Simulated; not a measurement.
CuF$_{2}$:
```yaml
crystal:
  lattice:
    - [5.24728, 0.00000, 0.00000]
    - [0.00000, 5.24728, 0.00000]
    - [0.00000, 0.00000, 26.00000]
  atoms:
    - { symbol: Cu, position: [0.00000, 0.00000, 0.50000] }
    - { symbol: Cu, position: [0.50000, 0.50000, 0.50000] }
    - { symbol: F, position: [0.25000, 0.75000, 0.50000] }
    - { symbol: F, position: [0.75000, 0.25000, 0.50000] }
    - { symbol: F, position: [0.25000, 0.25000, 0.50000] }
    - { symbol: F, position: [0.75000, 0.75000, 0.50000] }
```
The run is spin-polarised; directions of the spins, atom by atom: ↑ ↓ 0 0 0 0.
The layer is periodic in x and y and isolated along z.

Relaxed with r²SCAN+D4.

All from r²SCAN+D4 in a plane-wave PAW code, unless another level is named. Give the electron affinity (Kohn–Sham).

5.17 eV.

And the ionisation potential (Kohn–Sham)?

7.16 eV.

What about the hole effective mass, in the valley at X = (0, 1/2, 0)?

2.3 along x, 0.54 along y (mₑ).

Space group P4/mmm (flat square MX2-type). The layer was typed in or built on a layer type; whether it exists free-standing was not checked. It is flat by the symmetry kept. The r²SCAN+D4 relaxation kept the symmetry of its start, as lowered by the spin order; whether a distortion lowers the energy is not shown. Spin order of the final state: antiferromagnetic, chosen from 4 collinear starts compared on coarse meshes (ties went to the first, and starts can fall back to one state), not a proven ground state. Other orbital occupations within this spin state were not tried. No Hubbard U is applied. Point labels and valley counts follow the cell and symmetry of the run, lower than the named group.

Potentials: the later of the program's two PAW sets.

Edges and masses are those of Kohn–Sham bands, whose gap is no quasiparticle gap.
